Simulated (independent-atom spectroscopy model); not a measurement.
Calculated: angle-resolved photoelectron peak ratio of a uniform film on a substrate, with effective attenuation lengths from TPP-2M inelastic mean free paths (nominal band gaps) corrected for elastic scattering by the single-scattering albedo, Dirac-Hartree-Slater cross sections, magic-angle geometry in the dipole approximation. Angles are from the surface normal. Film Nb₂O₅ (4.27 g/cm³) on SrTiO₃ (5.12 g/cm³), photon energy 1253.6 eV, peaks Nb 3d5/2 (film) and Ti 2p3/2 (substrate).

Attenuation lengths: 1.85 nm for the film peak in the film, 1.48 nm for the substrate peak in the film and 1.37 nm in the substrate.

Task: The model is R = R∞·[1 − exp(−d/(L_f cos θ))]/exp(−d/(L_s cos θ)), with L_f and L_s the lengths of the film and substrate peaks in the film, and R∞ = 1.514 the ratio of the two bulk signals. How thick is the film?

```csv
emission angle (°),film/substrate ratio
0,0.528
10,0.538
20,0.570
30,0.630
40,0.737
45,0.817
50,0.928
55,1.08
```

Result: d = 0.52 nm. At normal emission 1 − exp(−d/L_f) = 0.245 and exp(−d/L_s) = 0.703, which gives R ≈ 0.528.
